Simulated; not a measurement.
What does the program print for the nuclei with this input?

The cell is a computed structure from the Materials Project (it need not be an observed phase).

```yaml
crystal:
  lattice:
    - [5.8518524406, 0.0, 0.0]
    - [-2.9259262203, 5.0678528728, 0.0]
    - [0.0, 0.0, 7.190773]
  atoms:
    - { symbol: Ba, position: [0.3333333333, 0.6666666667, 0.000447] }
    - { symbol: Ba, position: [0.6666666667, 0.3333333333, 0.66477] }
    - { symbol: Ba, position: [0.0, 0.0, 0.334722] }
    - { symbol: Mg, position: [0.3333333333, 0.6666666667, 0.498537] }
    - { symbol: Ta, position: [0.6666666667, 0.3333333333, 0.176537] }
    - { symbol: Nb, position: [0.0, 0.0, 0.82223] }
    - { symbol: O, position: [0.9901733333, 0.4950866667, 0.324428] }
    - { symbol: O, position: [0.5049133333, 0.4950866667, 0.324428] }
    - { symbol: O, position: [0.5049133333, 0.0098266667, 0.324428] }
    - { symbol: O, position: [0.6752733333, 0.8376366667, 0.675425] }
    - { symbol: O, position: [0.1623633333, 0.8376366667, 0.675425] }
    - { symbol: O, position: [0.1623633333, 0.3247266667, 0.675425] }
    - { symbol: O, position: [0.8321963333, 0.1678036667, 0.001065] }
    - { symbol: O, position: [0.8321963333, 0.6643926667, 0.001065] }
    - { symbol: O, position: [0.3356073333, 0.1678036667, 0.001065] }
kpoints:
  mp_grid: { grid: [5, 5, 4] }
scf:
  occupations: { method: fermi_dirac, width: 0.02 }
hamiltonian:
  xc: r2scan
  pseudopotentials: { kind: paw }
output:
  forces: true
  stress: true
  populations: true
  efg:
    quadrupole_moments_barn: { Ba: 0.236, Mg: 0.1994, Ta: 3.17, Nb: -0.32, O: -0.02558 }
    contact_densities: true
```

```sh
dft run input.yaml --threads 1 --pin off --max-ram 2560MiB --backend cpu --events-out ev --progress --plain --runs-dir out
```

Of the output, the block on the nuclei alone is shown; the set-up, the SCF iterations, energies, forces and stress are cut. One atom of each set with nearly equal values is shown.

```
--- PAW observables at the nuclei: V_zz in 10²¹ V/m², potentials from the cell's mean, atoms counted from 1 ---
  atom   1  Ba V_zz =    -0.870301   η = 0.0000   by run symmetry: allowed   C_q = -4.9663 MHz
            electrostatic potential = -9626.130827 V   contact ρ = 2064263.973191 e/Å³
  atom   2  Ba V_zz =    +0.079671   η = 0.0000   by run symmetry: allowed   C_q = +0.4546 MHz
            electrostatic potential = -9625.928574 V   contact ρ = 2064263.849206 e/Å³
  atom   3  Ba V_zz =    +1.375830   η = 0.0000   by run symmetry: allowed   C_q = +7.8511 MHz
            electrostatic potential = -9625.957725 V   contact ρ = 2064263.906974 e/Å³
  atom   4  Mg V_zz =    -0.154854   η = 0.0000   by run symmetry: allowed   C_q = -0.7466 MHz
            electrostatic potential = -1108.756767 V   contact ρ = 7781.156570 e/Å³
  atom   5  Ta V_zz =    +3.171326   η = 0.0000   by run symmetry: allowed   C_q = +243.0830 MHz
            electrostatic potential = -14488.282803 V   contact ρ = 8150762.050593 e/Å³
  atom   6  Nb V_zz =    +1.084736   η = 0.0000   by run symmetry: allowed   C_q = -8.3932 MHz
            electrostatic potential = -6135.089342 V   contact ρ = 540542.653298 e/Å³
  atom   7  O  V_zz =    +0.813186   η = 0.0914   by run symmetry: allowed   C_q = -0.5030 MHz
            electrostatic potential = -627.854240 V   contact ρ = 2151.919216 e/Å³
  atom  10  O  V_zz =    +0.686614   η = 0.2117   by run symmetry: allowed   C_q = -0.4247 MHz
            electrostatic potential = -627.682748 V   contact ρ = 2152.363181 e/Å³
  atom  13  O  V_zz =    +2.487181   η = 0.0646   by run symmetry: allowed   C_q = -1.5384 MHz
            electrostatic potential = -627.646956 V   contact ρ = 2151.821719 e/Å³
```

The run took 70 s of wall time (70 s of CPU time) and 1 GiB at its peak, on 1 thread of Arm Neoverse V2 (aarch64; 8 cores open to the job, memory cap 2.5 GiB, no GPU), a shared host with a load of 0.4 a core.

At this cell the r2SCAN pressure is -6 GPa, so with r2SCAN the cell would shrink if it were relaxed. The entry's cell may itself be off. The largest force is 0.8 eV/Å, so the atoms aren't at the calculated equilibrium and relaxing them would move these values. Without spin–orbit coupling the gradients at and beside Ta can be off by some per cent, at some sites by more. With these PAW files V_zz is typically within 2 to 3 % of all-electron values, but misses above 10 % occur on Ta.
